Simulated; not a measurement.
AlN:
```
AlN
1.0
    0.00000     2.01246     2.01246
    2.01246     0.00000     2.01246
    2.01246     2.01246     0.00000
Al N
1 1
Direct
  0.50000   0.50000   0.50000
  0.00000   0.00000   0.00000
```

Relaxed with r²SCAN+D4.

Q: Give charges and volumes of the independent atoms from Bader basins, r²SCAN+D4 (plane waves, PAW).

A: 

```json
[
 {"atom": "Al1", "Bader charge (e)": "+2.54", "Bader volume (Å³)": "3.2"},
 {"atom": "N2", "Bader charge (e)": "-2.54", "Bader volume (Å³)": "13.1"}
]
```

Space group Fm-3m (rock salt). This is a known high-pressure phase of the composition, computed here at zero pressure and temperature. Symmetry was held in the r²SCAN+D4 relaxation; whether a distortion lowers the energy is not shown. The volume moved by -38 % from the start of the relaxation.

Potentials: the earlier of the program's two PAW sets. The files were generated under PBE; for other functionals the program regenerates the frozen cores, and for LDA and PBEsol the local potential too.
